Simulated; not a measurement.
Input file for the program:

Input:
```yaml
crystal:
  lattice:
    - [3.7759, 0.0, 0.0]
    - [0.0, 3.7759, 0.0]
    - [0.0, 0.0, 4.8385]
  atoms:
    - { symbol: Si, position: [0.0, 0.5, 0.23537] }
    - { symbol: Si, position: [0.5, 0.0, 0.76463] }
    - { symbol: S, position: [0.5, 0.5, 0.0] }
    - { symbol: S, position: [0.0, 0.0, 0.0] }
kpoints:
  mp_grid: { grid: [6, 6, 5] }
basis: { xc_grid: 2 }
hamiltonian:
  xc: pbe
  dispersion: d3bj
  pseudopotentials: { kind: paw }
scf:
  occupations: { method: gaussian, width: 0.05 }
relax:
  f_tol: 0.02
  max_steps: 150
  cell: {}
output: { eigenvalues: true }
```

Output (shortened):

```
Pseudopotential: Si, paw, valence charge 4
Pseudopotential: S, paw, valence charge 6
Functional definition: PBE
Crystal: 4 atoms, lattice volume = 68.985 Å³
Basis set: ecut = 420 eV, 1329 PW (Γ), exchange–correlation on 54×54×72 points (8 copies of the dense FFT grid, shifted against one another)
Bands: 14, of which v1, the nominal top of the filled ones, is band 10 counted from 1 (9 counted from 0)
Symmetry: 16 space group operations
Space group: P4/nmm (ITA 129), of the structure as read, at distance tolerance 4.1e-5 Å
k-points: 30 of 180
SCF 1 converged in 7 iterations: F = -3074.396816 eV  dr2 = 3.03e-8
relax step   1: F+E_penalty+E_count = -3074.39681577 eV  Δ(F+E_penalty+E_count) = +0.000e0 eV  max|allowed force component| = 1.842e0 eV/Å  Δτ_max = 0.0000 Å  P = +25.190 GPa  Ω = 68.985 Å³  (7 SCF iters, dr2 threshold 1.00e-7 eV, accepted)
Crystal: 4 atoms, lattice volume = 74.054 Å³
Basis set: ecut = 420 eV, 1471 PW (Γ), exchange–correlation on 54×54×72 points (8 copies of the dense FFT grid, shifted against one another)
SCF 2 converged in 6 iterations: F = -3075.587452 eV  dr2 = 3.69e-8
relax step   2: F+E_penalty+E_count = -3075.58745181 eV  Δ(F+E_penalty+E_count) = -1.191e0 eV  max|allowed force component| = 8.932e-1 eV/Å  Δτ_max = 0.0031 Å  P = +12.722 GPa  Ω = 74.054 Å³  energy of the carried Pulay correction = -5.573e-4 eV  (6 SCF …
Crystal: 4 atoms, lattice volume = 77.469 Å³
Basis set: ecut = 420 eV, 1519 PW (Γ), exchange–correlation on 54×54×72 points (8 copies of the dense FFT grid, shifted against one another)
SCF 3 converged in 6 iterations: F = -3076.239880 eV  dr2 = 2.09e-8
relax step   3: F+E_penalty+E_count = -3076.23987985 eV  Δ(F+E_penalty+E_count) = -6.524e-1 eV  max|allowed force component| = 4.506e-1 eV/Å  Δτ_max = 0.0111 Å  P = +4.489 GPa  Ω = 77.469 Å³  energy of the carried Pulay correction = -9.111e-4 eV  (6 SCF …
Crystal: 4 atoms, lattice volume = 76.774 Å³
Basis set: ecut = 420 eV, 1511 PW (Γ), exchange–correlation on 54×54×72 points (8 copies of the dense FFT grid, shifted against one another)
SCF 4 converged in 5 iterations: F = -3076.444694 eV  dr2 = 2.30e-7
relax step   4: F+E_penalty+E_count = -3076.44469412 eV  Δ(F+E_penalty+E_count) = -2.048e-1 eV  max|allowed force component| = 2.784e-1 eV/Å  Δτ_max = 0.0495 Å  P = +1.237 GPa  Ω = 76.774 Å³  energy of the carried Pulay correction = -8.403e-4 eV  (5 SCF …
Crystal: 4 atoms, lattice volume = 73.901 Å³
Basis set: ecut = 420 eV, 1421 PW (Γ), exchange–correlation on 54×54×72 points (8 copies of the dense FFT grid, shifted against one another)
SCF 5 converged in 5 iterations: F = -3076.530401 eV  dr2 = 2.37e-7
relax step   5: F+E_penalty+E_count = -3076.53040096 eV  Δ(F+E_penalty+E_count) = -8.571e-2 eV  max|allowed force component| = 7.758e-2 eV/Å  Δτ_max = 0.0732 Å  P = -0.080 GPa  Ω = 73.901 Å³  energy of the carried Pulay correction = -5.411e-4 eV  (5 SCF …
Crystal: 4 atoms, lattice volume = 69.993 Å³
Basis set: ecut = 420 eV, 1373 PW (Γ), exchange–correlation on 54×54×72 points (8 copies of the dense FFT grid, shifted against one another)
SCF 6 converged in 5 iterations: F = -3076.541311 eV  dr2 = 1.04e-7
relax step   6: F+E_penalty+E_count = -3076.54131148 eV  Δ(F+E_penalty+E_count) = -1.091e-2 eV  max|allowed force component| = 3.657e-2 eV/Å  Δτ_max = 0.0732 Å  P = +0.314 GPa  Ω = 69.993 Å³  energy of the carried Pulay correction = -1.141e-4 eV  (5 SCF …
Crystal: 4 atoms, lattice volume = 71.143 Å³
Basis set: ecut = 420 eV, 1405 PW (Γ), exchange–correlation on 54×54×72 points (8 copies of the dense FFT grid, shifted against one another)
SCF 7 converged in 5 iterations: F = -3076.547163 eV  dr2 = 1.35e-8
relax step   7: F+E_penalty+E_count = -3076.54716274 eV  Δ(F+E_penalty+E_count) = -5.851e-3 eV  max|allowed force component| = 2.009e-3 eV/Å  Δτ_max = 0.0225 Å  P = +0.082 GPa  Ω = 71.143 Å³  energy of the carried Pulay correction = -2.422e-4 eV  (5 SCF …
Crystal: 4 atoms, lattice volume = 71.448 Å³
SCF 8 converged in 4 iterations: F = -3076.547325 eV  dr2 = 1.79e-8
relax step   8: F+E_penalty+E_count = -3076.54732484 eV  Δ(F+E_penalty+E_count) = -1.621e-4 eV  max|allowed force component| = 1.285e-2 eV/Å  Δτ_max = 0.0019 Å  P = -0.034 GPa  Ω = 71.448 Å³  energy of the carried Pulay correction = -2.758e-4 eV  (4 SCF …
Crystal: 4 atoms, lattice volume = 71.430 Å³
SCF 9 converged in 4 iterations: F = -3076.547349 eV  dr2 = 1.38e-9
relax step   9: F+E_penalty+E_count = -3076.54734881 eV  Δ(F+E_penalty+E_count) = -2.397e-5 eV  max|allowed force component| = 5.133e-4 eV/Å  Δτ_max = 0.0017 Å  P = +0.001 GPa  Ω = 71.430 Å³  energy of the carried Pulay correction = -2.739e-4 eV  (4 SCF …
Crystal: 4 atoms, lattice volume = 71.430 Å³
Basis set: ecut = 420 eV, 1405 PW (Γ), exchange–correlation on 60×60×54 points (8 copies of the dense FFT grid, shifted against one another)
SCF 10 converged in 5 iterations: F = -3076.554296 eV  dr2 = 1.04e-11
relax step  10: F+E_penalty+E_count = -3076.55429636 eV  Δ(F+E_penalty+E_count) = -6.948e-3 eV  max|allowed force component| = 2.523e-3 eV/Å  Δτ_max = 0.0000 Å  P = +0.105 GPa  Ω = 71.430 Å³  stress off target by 1.64e-1 GPa  SCF on the basis re-selected at …
Crystal: 4 atoms, lattice volume = 71.569 Å³
SCF 11 converged in 4 iterations: F = -3076.554363 eV  dr2 = 6.79e-9
relax step  11: F+E_penalty+E_count = -3076.55436306 eV  Δ(F+E_penalty+E_count) = -6.671e-5 eV  max|allowed force component| = 9.422e-5 eV/Å  Δτ_max = 0.0016 Å  P = -0.002 GPa  Ω = 71.569 Å³  energy of the carried Pulay correction = -1.332e-5 eV  (4 SCF …
Crystal: 4 atoms, lattice volume = 71.569 Å³
SCF 12 converged in 5 iterations: F = -3076.554374 eV  dr2 = 8.87e-12
relax step  12: F+E_penalty+E_count = -3076.55437364 eV  Δ(F+E_penalty+E_count) = -1.058e-5 eV  max|allowed force component| = 1.049e-4 eV/Å  Δτ_max = 0.0000 Å  P = -0.003 GPa  Ω = 71.569 Å³  stress off target by 3.46e-3 GPa  SCF on the basis re-selected at …
SCF converged after 5 iterations
Stability not checked: this state was not tested for a lower state beside it, because too few of the mixer's solves of this state at the end of the SCF gave a …
Free energy (F): -3076.554374 eV
Harris-Foulkes:  -3076.554374 eV  (|F-HF|=2.27e-12)
Internal energy: -3076.552103 eV  (E = F + TS)
E sigma→0 (E₀):  -3076.553238 eV
Entropy (-TS):   -0.002271 eV (-0.568 meV/atom)
Fermi energy:    7.952398 eV
--- Per-component energies (eV) ---
  E_band       = 28.216265
  E_kinetic    = 294.619992
  E_local      = -263.153372  (includes V_loc(G=0)·N_el)
  E_nonlocal   = 108.536165
  E_hartree    = 85.409682
  E_xc         = -305.366468
  E_vxc        = -269.340980  (∫ρ·V_xc dr)
  E_paw        = -2224.388896  (= ΣΔE_a)
  E_vpaw       = -13.264944  (= ΣTr[D̂ρ^β])
  E_aug_tail   = 0.000018  (compensation charges beyond the density's cutoff)
  E_ewald      = -770.839419
  E_disp       = -1.369804  (pairwise vdW)
  E_smearing   = -0.002271  (= −TS)
  E_closure    = 0.000000  (closes the sum)
  Σ components = -3076.554374   (vs F -3076.554374, Δ=0.00e0)
--- Forces (eV/Å), atoms counted from 1 ---
  atom   1  Si     0.00000000     0.00000000    -0.00010488
  atom   2  Si     0.00000000     0.00000000     0.00010488
  atom   3  S      0.00000000     0.00000000     0.00000000
  atom   4  S      0.00000000     0.00000000     0.00000000
  max |Σ_I F_I| component: 1.11e-16 eV/Å
--- Stress (GPa, compression-positive) ---
       -0.003460       0.000000       0.000000
        0.000000      -0.003460       0.000000
        0.000000       0.000000      -0.000657
  P = ⅓ Tr σ = -0.0025 GPa (-0.025 kbar)
--- Band table (eV; the first three rows and the last of 30) ---
  k-point 0: bands = ["-8.2513", "-4.5304", "0.6791", "0.7761", "0.7761", "3.6849", "5.1292", "5.1292", "5.2994", "5.8811", "8.8569", "10.6244", "11.7779", "12.0582"]
  k-point 1: bands = ["-8.1170", "-4.4624", "-0.1892", "0.9194", "0.9194", "3.8334", "5.1315", "5.1315", "5.3479", "6.3145", "8.7500", "9.9725", "9.9725", "10.0262"]
  k-point 2: bands = ["-7.8723", "-4.3466", "-1.2876", "1.1850", "1.1850", "4.6205", "4.7113", "5.0794", "5.0794", "6.0939", "8.7133", "8.7133", "9.0053", "9.8653"]
  k-point 29: bands = ["-5.9377", "-5.9377", "-1.7005", "-1.7005", "2.3043", "2.3043", "4.1563", "4.1563", "7.0459", "7.0459", "12.1474", "12.1474", "12.8747", "12.8747"]
--- Relaxed structure (10 steps of the walk, 10 accepted, 2 SCFs on fresh bases) ---
  F+E_penalty+E_count = -3076.55437364 eV   max|allowed force component| = 1.049e-4 eV/Å   (the final SCF, on the basis selected at the relaxed cell)
  cell:  # Å, volume = 71.5690 Å³
    - [4.289244217493567, 0.0, 0.0]
    - [0.0, 4.289244217493567, 0.0]
    - [0.0, 0.0, 3.8901215835357137]
  atoms:
    - { symbol: Si, position: [0.0, 0.5, 0.2717930078474754] }
    - { symbol: Si, position: [0.5, 0.0, 0.7282069921525246] }
    - { symbol: S, position: [0.5, 0.5, 0.0] }
    - { symbol: S, position: [0.0, 0.0, 0.0] }
```

Cost: roughly 30 core-seconds on shared cores.

The start of the workflow was typed in or built on a structure type; neither database checked (COD, Materials Project) lists it. Its standing as an ambient phase is unchecked. The PBE+D3(BJ) relaxation kept the symmetry of its start; its stability against distortions is not shown here.

Potentials: the later of the program's two PAW sets.

The program is a plane-wave DFT code.
